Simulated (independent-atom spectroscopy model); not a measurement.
## X-ray reflectivity of MoS₂ / NiO / B₄C / CdTe / GaN

Simulated: specular X-ray reflectivity by Parratt recursion with Névot-Croce roughness and Henke factors; no beam divergence or background; θ is the grazing angle of incidence, not 2θ. Photon energy 8047.8 eV; layers from the top.

```
layer  density (g/cm³)  thickness (nm)  roughness of its top (nm)
 MoS₂             4.49            9.05                       0.95
  NiO             6.62            26.2                       0.79
  B₄C             2.18            54.3                       0.29
 CdTe             5.82            10.1                       0.92
  GaN             6.15       substrate                       0.51
```

| θ (°) | log₁₀ R |
| --- | --- |
| 0.06 | -0.01 |
| 0.07 | -0.01 |
| 0.08 | -0.01 |
| 0.09 | -0.01 |
| 0.1 | -0.02 |
| 0.11 | -0.02 |
| 0.12 | -0.02 |
| 0.13 | -0.02 |
| 0.14 | -0.02 |
| 0.15 | -0.03 |
| 0.16 | -0.03 |
| 0.17 | -0.03 |
| 0.18 | -0.03 |
| 0.19 | -0.04 |
| 0.2 | -0.04 |
| 0.21 | -0.04 |
| 0.22 | -0.05 |
| 0.23 | -0.05 |
| 0.24 | -0.05 |
| 0.25 | -0.06 |
| 0.26 | -0.06 |
| 0.27 | -0.07 |
| 0.28 | -0.08 |
| 0.29 | -0.09 |
| 0.3 | -0.10 |
| 0.31 | -0.12 |
| 0.32 | -0.14 |
| 0.33 | -0.19 |
| 0.34 | -0.24 |
| 0.35 | -0.36 |
| 0.36 | -0.66 |
| 0.37 | -1.16 |
| 0.38 | -1.29 |
| 0.39 | -1.68 |
| 0.4 | -1.56 |
| 0.41 | -1.60 |
| 0.42 | -1.49 |
| 0.43 | -1.09 |
| 0.44 | -1.00 |
| 0.45 | -1.27 |
| 0.46 | -1.60 |
| 0.47 | -1.32 |
| 0.48 | -1.29 |
| 0.49 | -1.73 |
| 0.5 | -2.54 |
| 0.51 | -1.70 |
| 0.52 | -1.55 |
| 0.53 | -1.79 |
| 0.54 | -1.79 |
| 0.55 | -1.45 |

The reflectivity stays below one half from 0.35° on. Away from its ends the grid shows 5 minima deeper than 0.02 in log₁₀ R, and log₁₀ R is -1.4 at 0.55°.
